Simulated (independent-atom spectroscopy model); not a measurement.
**X-ray fluorescence of TiTl₂O₃**

Material: TiTl₂O₃, density 7.163 g/cm³ (from a DFT-relaxed cell). Calculated with the Sherman equation for a thick sample under monochromatic light: primary fluorescence only, ideal detector. Only a fixed set of main lines is modelled (Kα, Kβ; from Sc Lℓ, Lη, Lα, Lβ1-4,6,15, Lγ1-3; from Gd Mα and Mβ, which are rough), and Siegbahn partners within 80 eV are merged at their weighted mean. Lines under 1 keV or 0.3 % are left out.

Input settings:

```yaml
task: "xrf"
elements: ["Ti", "Tl", "O"]
counts: [1, 2, 3]
density: 7.163   # g/cm^3
photon_energy: 17.479   # keV
incidence_angle: 45   # deg
take_off_angle: 45   # deg
```

Conditions: 17.479 keV photons, incidence 45°, take-off 45° from the surface.

| energy (keV) | assignment | relative intensity | depth (μm) |
| --- | --- | --- | --- |
| 2.270 | Tl Mα1,2 | 3.4 | 1.0 |
| 2.362 | Tl Mβ | 2.1 | 1.1 |
| 4.509 | Ti Kα1,2 | 0.85 | 1.2 |
| 8.953 | Tl Lℓ | 4.7 | 4.0 |
| 10.172 | Tl Lα2 | 11.2 | 4.8 |
| 10.268 | Tl Lα1 | 100.0 | 4.9 |
| 10.994 | Tl Lη | 1.9 | 5.3 |
| 11.812 | Tl Lβ6 | 1.7 | 5.8 |
| 11.931 | Tl Lβ4 | 6.4 | 5.8 |
| 12.213 | Tl Lβ1 | 76.8 | 6.0 |
| 12.269 | Tl Lβ2,15 | 26.1 | 6.0 |
| 12.390 | Tl Lβ3 | 7.4 | 6.1 |
| 14.291 | Tl Lγ1 | 12.8 | 4.9 |
| 14.625 | Tl Lγ2 | 1.4 | 5.1 |
| 14.738 | Tl Lγ3 | 1.5 | 4.3 |

The depth is the 1/e sampling depth of each line in this geometry.

No peak is listed for O: its lines are not excited, lie outside the range or fall under the cut.
